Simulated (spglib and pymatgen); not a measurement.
**LiC in Immm**

Space group Immm (No. 71); a = 3.592 Å, b = 4.802 Å, c = 5.331 Å, α = β = γ = 90.00°

```tsv
atom	site	symmetry	x	y	z
Li	4j	mm2	0.0000	0.5000	0.2393
C	4g	m2m	0.0000	0.1303	0.0000
```

### Question
How many optical modes are there at Γ, of which symmetry, and which show in IR and Raman spectra?

### Answer
Point group mmm, 4 atoms in the primitive cell, 12 modes. Γ = 2Ag + B1g + B2g + 2B3g + 2B1u + 2B2u + 2B3u. Acoustic: B1u + B2u + B3u. IR active: B1u + B2u + B3u. Raman active: 2Ag + B1g + B2g + 2B3g. Silent: none. (Labels as in phonopy's character tables, standard setting.)

Structure: Materials Project mp-1378, relaxed with DFT. By spglib and pymatgen, symprec 0.01 Å.
